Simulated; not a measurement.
Cs2MgO2 in 4 trial structures

Cs2MgO2 was placed in 4 structures, borrowed from other compounds or built from prototypes, and relaxed with PBEsol and then r2SCAN+rVV10, symmetry kept. Energies are static, from a final single point; gaps are the least over its mesh and special points. The cells were built from prototypes, so some may not be known phases; spin polarisation is off.

```json
{"start": "Sc2SO2 type (No. 194)", "ends in": "P6_3/mmc", "volume (Å³/atom)": "20.57", "energy, r2SCAN+rVV10 (meV/atom)": "466", "gap, r2SCAN+rVV10 (eV)": "1.61", "shaken (PBEsol)": "not tested"}
{"start": "K2SiP2 type (No. 72)", "ends in": "Ibam", "volume (Å³/atom)": "22.18", "energy, r2SCAN+rVV10 (meV/atom)": "0", "gap, r2SCAN+rVV10 (eV)": "3.11", "shaken (PBEsol)": "not tested"}
{"start": "Li2NiO2 type (No. 164)", "ends in": "P-3m1", "volume (Å³/atom)": "20.23", "energy, r2SCAN+rVV10 (meV/atom)": "313", "gap, r2SCAN+rVV10 (eV)": "1.98", "shaken (PBEsol)": "returns (10 atoms)"}
{"start": "Li2ZrN2 type (No. 164)", "ends in": "P-3m1", "volume (Å³/atom)": "20.23", "energy, r2SCAN+rVV10 (meV/atom)": "313", "gap, r2SCAN+rVV10 (eV)": "1.98", "shaken (PBEsol)": "returns (10 atoms)"}
```
Energies count from the lowest cell; the last column tells what a randomly displaced small cell does when relaxed without symmetry, which tests only the distortions that fit it.

Of the symmetric cells the lowest is the one started from K2SiP2 type (No. 72), which ends in Ibam (No. 72), 313 meV an atom below the next (Li2NiO2 type (No. 164)). Other structures, not tried here, could lie lower.

The start from Li2ZrN2 type (No. 164) relaxes into the same structure as Li2NiO2 type (No. 164).

The cells in order of energy (the first three):
- K2SiP2 type (No. 72): Ibam, 22.18 Å³ an atom. Around Cs lie 4 O at 2.90–3.15 Å; around Mg lie 4 O at 2.00 Å; around O lie 2 Mg at 2.00 Å and 4 Cs at 2.90–3.15 Å.
- Li2NiO2 type (No. 164): P-3m1, 20.23 Å³ an atom. Around Cs lie 3 O at 2.68 Å; around Mg lie 6 O at 2.31 Å; around O lie 3 Mg at 2.31 Å and 3 Cs at 2.68 Å.
- Sc2SO2 type (No. 194): P6_3/mmc, 20.57 Å³ an atom. Cs has 3 O at 2.66 Å; Mg has 6 O at 2.38 Å; O has 3 Mg at 2.38 Å and 3 Cs at 2.66 Å.

The lowest symmetric cell:
```
CELL_PARAMETERS angstrom
-3.61257 5.59543 2.74298
3.61257 -5.59543 2.74298
3.61257 5.59543 -2.74298
ATOMIC_POSITIONS crystal
Cs 0.15237 0.16214 0.31451
Cs 0.84763 0.83786 0.68549
Cs 0.34763 0.66214 0.00977
Cs 0.65237 0.33786 0.99023
Mg 0.25000 0.75000 0.50000
Mg 0.75000 0.25000 0.50000
O 0.58820 0.85187 0.44007
O 0.91180 0.35187 0.26366
O 0.08820 0.64813 0.73634
O 0.41180 0.14813 0.55993
```

The runs are scalar-relativistic, without spin-orbit coupling.

Wall-clock times with 5 to 10 atoms in the input: r2SCAN+rVV10 single point (4 runs), 9.2 to 37 s each; r2SCAN+rVV10 relaxation (4 runs), 46 s to 3.1 min each; PBEsol relaxation (6 runs), 41 s to 2.8 min each. They ran on 2 to 4 threads of various Arm Neoverse and Intel Xeon processors. Launch command of the longest: `dft run input.yaml --threads 4 --pin off --max-ram 4608MiB --backend cpu --events-out ev --progress --plain --runs-dir out`. This isn't a like-for-like benchmark. The hosts were shared with other jobs. The program was a development build.
